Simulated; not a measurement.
**Frozen-phonon scan for hypothetical TaAs (CsCl type)**

hypothetical TaAs (CsCl type)

```yaml
crystal:
  lattice:
    - [6.35623, 0.00000, 0.00000]
    - [0.00000, 3.17812, 0.00000]
    - [0.00000, 0.00000, 3.17812]
  atoms:
    - { symbol: Ta, position: [0.00000, 0.00000, 0.00000] }
    - { symbol: Ta, position: [0.50000, 0.00000, 0.00000] }
    - { symbol: As, position: [0.25000, 0.50000, 0.50000] }
    - { symbol: As, position: [0.75000, 0.50000, 0.50000] }
```

A phonon eigenvector at X = (0.5, 0.0, 0.0) is frozen into this cell: atom i moves by Q times the vector below, so Q is the largest atomic displacement, in Å. The cell is held. (q is in reciprocal vectors of the primitive cell; the cell shown is doubled to hold the pattern.)

```json
[
 {"atom": "As3", "x": "1.000", "y": "0.000", "z": "0.000"},
 {"atom": "As4", "x": "-1.000", "y": "0.000", "z": "0.000"}
]
```

Atoms not listed stay in place.

Method: PBEsol (plane waves to 420 eV, PAW, scalar-relativistic). k mesh 8×15×15 (Γ-centred), Fermi-Dirac smearing 0.05 eV. Energies are smeared free energies. Stress and pressure are positive under compression. With partly filled bands, energies and forces of such displacements shift with the k mesh and the smearing. Spin-orbit coupling is left out, though Ta is heavy. TaAs is run without spin polarisation. TaAs was placed on the CsCl prototype; in this space group it isn't among the measured cells at hand, so it is a hypothetical phase, unless it forms under other conditions. TaAs was relaxed with its symmetry unable to fall. ΔE is measured from the undisplaced structure.

```csv
Q (Å),ΔE (meV/cell),−dE/dQ from forces (eV/Å),P (GPa)
-0.100,127,2.556,1.0
-0.083,88,2.120,0.7
-0.067,56,1.690,0.4
-0.050,32,1.264,0.3
-0.033,14,0.841,0.1
-0.017,3,0.420,0.1
0.000,0,0.000,0.0
0.017,3,-0.420,0.1
0.033,14,-0.841,0.1
0.050,32,-1.264,0.3
0.067,56,-1.690,0.4
0.083,88,-2.120,0.7
0.100,127,-2.556,1.0
```

Derived quantities:

* **Energy at Q = 0.100 Å**: 127 meV/cell
* **Space group of the distorted cell**: P4/mmm (No. 123), lowered from Pm-3m
* **Symmetry of the curve**: even: the same for both signs
* **Shape of the curve**: a single well with its minimum at or next to zero displacement
* **Harmonic wavenumber from the curvature (finite differences)**: 214 cm⁻¹
* **Wavenumber by perturbation theory (DFPT, on another k mesh)**: 214 cm⁻¹

(A displaced cell: forces are minus the slopes of the energy, force constants its curvatures, and phonons follow from these.)
